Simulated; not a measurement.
Is this Zr3TiSi8 stable against decomposition?

The calculation used DFT PBE, scalar-relativistic, plane waves, PAW. Settings: cutoff 420 eV, Γ-centred meshes spaced at most about 0.3 Å⁻¹, and about 0.25 Å⁻¹ or finer for metals (2π included), Gaussian smearing. No spin polarisation.

The zero of energy is the elements' standard structures at the same level; no fitted shifts are applied.

These are static total energies at zero pressure. The k mesh leaves some 4 meV/atom of noise in the energy of each metallic cell.

The competitors are the elements and 18 reference phases of this chemical system (from databases or known types, among them Ti3Si, Ti5Si, Ti5Si3, Ti5Si4, TiSi, TiSi2, Zr2Si, Zr3Si), relaxed at the same level; other known phases may be missing.

The candidate was reached from: Ti/Zr ordered on a cell of ZrSi2.

```
Zr Ti Si
1.0
     7.30404    0.00000    0.00000
     0.00000    1.83519    7.25989
     0.00000   -1.83519    7.25989
Zr Ti Si
3 1 8
Cartesian
  5.4883 0.0000 8.7970
  1.8158 0.0000 8.7970
  3.6520 0.0000 5.7575
  0.0000 0.0000 5.7335
  0.0000 0.0000 0.7410
  3.6520 0.0000 0.7331
  5.5346 0.0000 13.6630
  1.7695 0.0000 13.6630
  5.5090 0.0000 3.6739
  1.7950 0.0000 3.6739
  0.0000 0.0000 10.9781
  3.6520 0.0000 10.9081
```

Question: Into what would it decompose?

Answer: Its formation energy is -0.627 eV/atom. The lowest competing mixture at this composition is this:

| phase | space group | source | share of atoms | ΔE_f (eV/atom) |
| --- | --- | --- | --- | --- |
| TiSi2 | Cmcm (No. 63) | Materials Project | 0.2500 | -0.566 |
| ZrSi2 | Cmcm (No. 63) | Materials Project | 0.7500 | -0.666 |

The mixture lies at -0.641 eV/atom, and the candidate lies 14 meV/atom above it. The candidate matches no cell in the subsets of the Crystallography Open Database and the Materials Project at hand. Such a margin is small enough for a metastable phase. Checks: no imaginary mode at Γ (other wave vectors untested). 
